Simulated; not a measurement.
Formation energies at 0 K from the unnamed program at the PBE level (PAW), against the elements in the same set-up, with no fitted corrections:

```tsv
phase	ΔH_f (eV/atom)
Ta3Ge, P4_2/n (Ta on 8g, Ta on 8g, Ta on 8g, Ge on 8g)	-0.281
TaGe, P-6m2 (Ta on 1a, Ge on 1f)	-0.135
```

Problem. Is TaGe2 in the MoSi2 type stable against these phases and the elements? Estimate its formation energy too.

Solution. Its ΔH_f is -0.179 eV/atom. The lowest competing mixture is 0.56 Ge + 0.44 Ta3Ge (fractions of atoms) at -0.125 eV/atom, so it lies 54 meV/atom below it and is stable within this set. The set is incomplete: it lacks the known form of TaGe2, the hexagonal CrSi2 type, and Ta5Ge3. So this doesn't show that the MoSi2 type is the ground state of TaGe2.

Constructed cells (a structure type filled with these elements, in neither database checked): TaGe2, MoSi2 type; TaGe, P-6m2 (Ta on 1a, Ge on 1f). Standing as an ambient phase not checked: Ta3Ge, P4_2/n (Ta on 8g, Ta on 8g, Ta on 8g, Ge on 8g). All cells were relaxed under the symmetry of their starts (and spin orders); stability against distortions was not tested throughout. Rows with no word on spin ran without spin polarisation. Spin–orbit coupling is left out wherever it is not named.

Potentials: the later of the program's two PAW sets.

Formation energies count from the lowest solids of the elements computed at the same level, not from gases.
